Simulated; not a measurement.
Input:

SiO2:
```cif
data_O8Si4
_chemical_formula_sum 'Si4 O8'
_space_group_name_H-M_alt 'P 1'
_space_group_IT_number 1
_cell_length_a 5.02842
_cell_length_b 5.02842
_cell_length_c 7.01050
_cell_angle_alpha 90.000
_cell_angle_beta 90.000
_cell_angle_gamma 90.000
loop_
_space_group_symop_operation_xyz
  'x, y, z'
loop_
_atom_site_label
_atom_site_type_symbol
_atom_site_fract_x
_atom_site_fract_y
_atom_site_fract_z
_atom_site_occupancy
Si1 Si 0.20197 0.20197 0.00000 1
Si2 Si 0.29803 0.70197 0.75000 1
Si3 Si 0.79803 0.79803 0.50000 1
Si4 Si 0.70197 0.29803 0.25000 1
O1 O 0.60185 0.73960 0.67830 1
O2 O 0.76040 0.10185 0.42830 1
O3 O 0.39815 0.26040 0.17830 1
O4 O 0.23960 0.89815 0.92830 1
O5 O 0.10185 0.76040 0.57170 1
O6 O 0.26040 0.39815 0.82170 1
O7 O 0.89815 0.23960 0.07170 1
O8 O 0.73960 0.60185 0.32170 1
```

This is the PBEsol-relaxed structure.

Q: All from DFT-PBEsol with PAW potentials, unless another level is named. Give the Born charges (a third of the trace).

A: Si +3.34, O -1.67 e.

Q: Next, the electronic dielectric constant ε∞ (DFPT)?

A: 2.28 (xx = yy), 2.27 (zz).

Space group P4_32_12. The first step of the workflow began from a Materials Project structure, measured or hypothetical; the Crystallography Open Database files this formula in space group No. 96, but the cells were not matched. It is α-cristobalite (the mirror image of the No. 92 form), not quartz (No. 152, 154), the phase usual at ambient conditions. The cell was relaxed with PBEsol under the symmetry of its start; its stability against distortions is not shown here.

Potentials: the earlier of the program's two PAW sets. The files were generated under PBE; for other functionals the program regenerates the frozen cores, and for LDA and PBEsol the local potential too.
